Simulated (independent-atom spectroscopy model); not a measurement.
# X-ray reflectivity of Ni / SiO₂ / Cr / GaN

Simulated: specular X-ray reflectivity by Parratt recursion with Névot-Croce roughness and Henke factors; no beam divergence or background; θ is the grazing angle of incidence, not 2θ. Photon energy 6930.3 eV; layers from the top.

| layer | density (g/cm³) | thickness (nm) | roughness of its top (nm) |
| --- | --- | --- | --- |
| Ni | 7.6 | 17.1 | 0.38 |
| SiO₂ | 1.92 | 1.63 | 0.54 |
| Cr | 6.69 | 11 | 0.54 |
| GaN | 6.15 | substrate | 0.33 |

| θ (°) | log₁₀ R |
| --- | --- |
| 0.09 | 0.00 |
| 0.13 | -0.01 |
| 0.17 | -0.01 |
| 0.21 | -0.01 |
| 0.25 | -0.02 |
| 0.29 | -0.02 |
| 0.33 | -0.03 |
| 0.37 | -0.04 |
| 0.41 | -0.09 |
| 0.45 | -0.31 |
| 0.49 | -0.60 |
| 0.53 | -1.21 |
| 0.57 | -1.85 |
| 0.61 | -1.28 |
| 0.65 | -1.26 |
| 0.69 | -1.51 |
| 0.73 | -1.98 |
| 0.77 | -2.87 |
| 0.81 | -2.45 |
| 0.85 | -1.94 |
| 0.89 | -1.82 |
| 0.93 | -1.96 |
| 0.97 | -2.42 |
| 1.01 | -3.73 |
| 1.05 | -3.14 |
| 1.09 | -2.57 |
| 1.13 | -2.40 |
| 1.17 | -2.40 |
| 1.21 | -2.57 |
| 1.25 | -3.05 |
| 1.29 | -4.84 |
| 1.33 | -3.32 |
| 1.37 | -2.85 |
| 1.41 | -2.76 |
| 1.45 | -2.88 |
| 1.49 | -3.17 |
| 1.53 | -3.75 |
| 1.57 | -5.60 |
| 1.61 | -3.83 |
| 1.65 | -3.33 |

The reflectivity stays below one half from 0.45° on. Away from its ends the grid shows 5 minima deeper than 0.02 in log₁₀ R, and log₁₀ R is -3.3 at 1.65°.
